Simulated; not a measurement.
A starting guess for Si₅Te₈:

```
CELL_PARAMETERS angstrom
      7.60094     0.00000     0.00000
     -3.80047     6.58261     0.00000
      0.00000     0.00000     7.07909
ATOMIC_POSITIONS crystal
  Si 0.00000 0.00000 0.00000
  Te 0.16667 0.33333 0.77341
  Te 0.33333 0.16667 0.22659
  Si 0.00000 0.50000 0.00000
  Te 0.16667 0.83333 0.77341
  Te 0.33333 0.66667 0.22659
  Si 0.50000 0.00000 0.00000
  Te 0.66667 0.33333 0.77341
  Te 0.83333 0.16667 0.22659
  Si 0.50000 0.50000 0.00000
  Te 0.66667 0.83333 0.77341
  Te 0.83333 0.66667 0.22659
  Si 0.00000 0.00000 0.50000
```

Task: What pressure and largest force component does r²SCAN in a plane-wave PAW code find here?

Result: 1.9 GPa and 0.33 eV/Å.

Task: Cell and atoms are relaxed under the start's symmetry. What changes?

Result: The volume grows by 0.7 % and the energy changes by -22 meV/atom; space group P-3m1. Structure at the end of this first relaxation, on a coarse k-mesh:
```
CELL_PARAMETERS angstrom
      7.78765     0.00000     0.00000
     -3.89383     6.74431     0.00000
      0.00000     0.00000     6.79049
ATOMIC_POSITIONS crystal
  Si 0.00000 0.00000 0.00000
  Te 0.16570 0.33140 0.76026
  Te 0.33140 0.16570 0.23974
  Si 0.00000 0.50000 0.00000
  Te 0.16570 0.83430 0.76026
  Te 0.33333 0.66667 0.22609
  Si 0.50000 0.00000 0.00000
  Te 0.66667 0.33333 0.77391
  Te 0.83430 0.16570 0.23974
  Si 0.50000 0.50000 0.00000
  Te 0.66860 0.83430 0.76026
  Te 0.83430 0.66860 0.23974
  Si 0.00000 0.00000 0.50000
```

The start of the workflow was typed in or built on a structure type; neither database checked (COD, Materials Project) lists it. Whether it is the stable phase at ambient conditions was not checked. Symmetry was held in the r²SCAN relaxation; whether a distortion lowers the energy is not shown. Scalar-relativistic: spin–orbit coupling is off unless named, which matters more the heavier the elements.

Potentials: the earlier of the program's two PAW sets. The files were generated under PBE; for other functionals the program regenerates the frozen cores, and for LDA and PBEsol the local potential too.
